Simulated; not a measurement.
The end point of a relaxation of Zr. Level of theory: PBE (plane waves to 420 eV, PAW, scalar-relativistic).

```cif
data_Zr2
_chemical_formula_sum 'Zr2'
_space_group_name_H-M_alt 'P 1'
_space_group_IT_number 1
_cell_length_a 3.23160
_cell_length_b 3.23160
_cell_length_c 5.17363
_cell_angle_alpha 90.000
_cell_angle_beta 90.000
_cell_angle_gamma 120.000
loop_
_space_group_symop_operation_xyz
  'x, y, z'
loop_
_atom_site_label
_atom_site_type_symbol
_atom_site_fract_x
_atom_site_fract_y
_atom_site_fract_z
_atom_site_occupancy
Zr1 Zr 0.33333 0.66667 0.75000 1
Zr2 Zr 0.66667 0.33333 0.25000 1
```

Determine the symmetry and give the standard cell with its independent sites.

Space group P6₃/mmc (No. 194); a = b = 3.2316 Å, c = 5.1736 Å, α = β = 90.00°, γ = 120.00°

| atom | site | symmetry | x | y | z |
|---|---|---|---|---|---|
| Zr | 2d | -6m2 | 0.6667 | 0.3333 | 0.2500 |

This is the hcp (Mg type).

Give the shortest distances between elements (the closest pairs, up to four, under 3.6 Å).

Zr–Zr 3.19 Å.

The volume per atom comes out as 23.40 Å³. The band gap comes out as no gap (metallic) and the density of states at the Fermi level is about 0.97 states/eV/atom (0.05 eV Fermi–Dirac broadening, 17×17×9 k-mesh).

No spin polarisation in the result.

The run could not lose the symmetry of its start.

All atoms sit on sites fixed by symmetry, so only the cell could relax.
